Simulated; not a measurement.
MoIr (Pmma), relaxed with PBE (plane waves, PAW): a = 4.4545 Å, b = 2.7734 Å, c = 4.8449 Å, α = β = γ = 90.00°.

* **ΔH_f (eV/atom)**: -0.33

Task: The same phase is relaxed and computed with r²SCAN in the same code. What are the cell and these values now?

Result: a = 4.4318 Å, b = 2.7577 Å, c = 4.8205 Å, α = β = γ = 90.00°.

- ΔH_f (eV/atom) = -0.34

Standing as an ambient phase not checked: MoIr, Pmma (Mo on 2e, Ir on 2f). All cells were relaxed under the symmetry of their starts (and spin orders); stability against distortions was not tested throughout. Rows with no word on spin ran without spin polarisation. Spin–orbit coupling is left out wherever it is not named.

Potentials: the later of the program's two PAW sets.

The program is a plane-wave DFT code.

Formation energies count from the lowest solids of the elements computed at the same level, not from gases.
